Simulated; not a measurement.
Phonons of a relaxed structure of YN by density-functional perturbation theory (low response-accuracy setting, no LO–TO term) at Γ and zone-boundary points with q components 0 or ½ of the primitive reciprocal vectors. The numbers are results of r2SCAN (plane waves to 500 eV, PAW, scalar-relativistic), not measurements. Γ-centred k-mesh 8×8×8, Fermi–Dirac smearing 0.05 eV. The values are rounded to 5 cm⁻¹; in metals and narrow-gap cells they move by 10 % and more with mesh and smearing.

```yaml
crystal:
  lattice:
    - [0.00000, 2.44774, 2.44774]
    - [2.44774, 0.00000, 2.44774]
    - [2.44774, 2.44774, 0.00000]
  atoms:
    - { symbol: N, position: [0.00000, 0.00000, 0.00000] }
    - { symbol: Y, position: [0.50000, 0.50000, 0.50000] }
```

Space group Fm-3m (No. 225), rock salt type.

```json
[
 {"q": "Γ", "wavenumbers (cm⁻¹; i marks imaginary)": "0 (×3), 185 (×3)"},
 {"q": "L (½, 0, 0)", "wavenumbers (cm⁻¹; i marks imaginary)": "135 (×2), 310, 380 (×2), 570"},
 {"q": "X (½, ½, 0)", "wavenumbers (cm⁻¹; i marks imaginary)": "165 (×2), 230, 295 (×2), 455"}
]
```

No instability shows at these points (nothing beyond 15i cm⁻¹, the threshold used here). Other wavevectors were not sampled, so this does not prove stability.

No spin polarisation in the result.
